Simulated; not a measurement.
**CsCl-type FrBr**

Method: r²SCAN, scalar-relativistic; no spin polarisation; PAW, 600 eV, 6×6×6 k-mesh, Gaussian smearing of 0.05 eV. The datasets are the program's generated set soft_2.

```cif
data_structure
_symmetry_space_group_name_H-M 'P 1'
_symmetry_Int_Tables_number 1
_cell_length_a 4.4081
_cell_length_b 4.4081
_cell_length_c 4.4081
_cell_angle_alpha 90.000
_cell_angle_beta 90.000
_cell_angle_gamma 90.000
_cell_volume 85.65
loop_
_atom_site_label
_atom_site_type_symbol
_atom_site_fract_x
_atom_site_fract_y
_atom_site_fract_z
_atom_site_occupancy
Fr1 Fr 0.00000 0.00000 0.00000 1
Br1 Br 0.50000 0.50000 0.50000 1
```

The cell came from substitution into a structure type; whether the compound takes it is for experiment to say.

**Question.** Which orbitals make up the states within about 0.6 eV of each band edge?

**Answer.** Valence edge: Br 4p 98 %. Conduction edge: Fr 7s 75 %, Br 4s 20 %. Shares are among the projected shells; the gap is 4.58 eV.

Density of states (tetrahedra, averaged over 0.5 eV; states/eV per cell of 2 atoms; energy in eV from the Fermi level):

```
E (eV)  DOS
 -3.60  0.1
 -3.10  4.8
 -2.60  7.0
 -2.10  0.1
 -1.60  0.0
 -1.10  0.0
 -0.60  0.0
 -0.10  0.0
  0.40  0.0
  0.90  0.0
  1.40  0.0
  1.90  0.0
  2.40  0.0
  2.90  0.1
  3.40  0.4
  3.90  1.8
```

Formal charges Fr⁺, Br⁻ balance and leave closed shells on every ion, so a band insulator is expected, and the gap is 4.58 eV.

The lowest excitation takes an electron from Br back to Fr, as in ionic insulators.

Kohn–Sham gaps of semilocal functionals lie under measured ones, often by a third or more. No spin–orbit coupling, a notable omission for heavy elements.

Cost: the r2SCAN single point behind this (2 atoms in its input) took 11 s of wall time on 2 threads (processor not recorded). The program was a development build.
